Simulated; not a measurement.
Each is relaxed and computed with r²SCAN in a plane-wave PAW code. Which is the only metal?
(A) SiC, zinc blende
(B) SiMo2C, P6_3/mmc (Si on 2d, Mo on 4f, C on 2a)
(C) WSe2, P6_3/mmc (W on 2c, Se on 4f)
(D) SiO2, Pbcn (Si on 4c, O on 8d)

B, SiMo2C, P6_3/mmc (Si on 2d, Mo on 4f, C on 2a). SiMo2C: metal; SiC: gap 1.71 eV (indirect); WSe2: gap 1.33 eV (indirect); SiO2: gap 6.75 eV (direct). Typed or built starts, not in the databases checked: SiMo2C, P6_3/mmc (Si on 2d, Mo on 4f, C on 2a). Not the usual ambient phase: SiO2, Pbcn (Si on 4c, O on 8d). Weakly bound layers, chains or molecules computed without a dispersion correction, so cells and soft constants are ill determined: WSe2, P6_3/mmc (W on 2c, Se on 4f). All cells were relaxed under the symmetry of their starts (and spin orders); stability against distortions was not tested throughout. Rows with no word on spin ran without spin polarisation. Spin–orbit coupling is left out wherever it is not named.

Potentials: the later of the program's two PAW sets.
